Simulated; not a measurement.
## Property card for ZrO2

ZrO₂:
Space group P4₂/nmc, origin choice 1 (No. 137); a = b = 3.6208 Å, c = 5.2838 Å, α = β = γ = 90.00°

| atom | site | symmetry | x | y | z |
|---|---|---|---|---|---|
| Zr | 2a | -4m2 | 0.0000 | 0.0000 | 0.0000 |
| O | 4d | 2mm. | 0.5000 | 0.0000 | 0.1926 |

Space group P4_2/nmc (No. 137); conventional cell a = 3.6208 Å, b = 3.6208 Å, c = 5.2838 Å, α = 90.00°, β = 90.00°, γ = 90.00°.

Method: the unnamed program at the PBE level (PAW). Structure relaxed to zero pressure with the same functional. Other levels are named where they apply.

**Cell and energy**

- Volume per atom = 11.55 Å³
- Density = 5.91 g/cm³
- Formation energy from the elements (no fitted shifts) = -3.37 eV/atom

**Electronic structure**

- Band gap: 4.04 eV (indirect)
- Valence-band maximum: on the M–Γ line, 53 % of the way from M
- Conduction-band minimum: at Γ
- Smallest direct gap on the standard path: 4.14 eV
- Electron effective mass: 0.61, 0.61, 2.3 mₑ (principal values)
- Electron effective mass with spin–orbit coupling: 0.61, 0.61, 2.3 mₑ (principal values)
- Hole effective mass: 0.74, 2.1, 8.3 mₑ (principal values)
- Hole effective mass with spin–orbit coupling: 0.73, 2.1, 7.6 mₑ (principal values)
- Gap with spin–orbit coupling: 4.04 eV

**Mechanics**

Bulk modulus (Birch–Murnaghan fit): 154 GPa
Pressure derivative B′: 6.4

This is a known high-temperature phase of the composition, computed here at zero pressure and temperature. Symmetry was held in the PBE relaxation; its stability against distortions is not shown here. No spin polarisation was allowed. The references are the lowest solids computed at this level, not always the standard phases (solids in place of the gases). Scalar-relativistic: spin–orbit coupling is off unless named, which matters more the heavier the elements.

Potentials: the earlier of the program's two PAW sets.
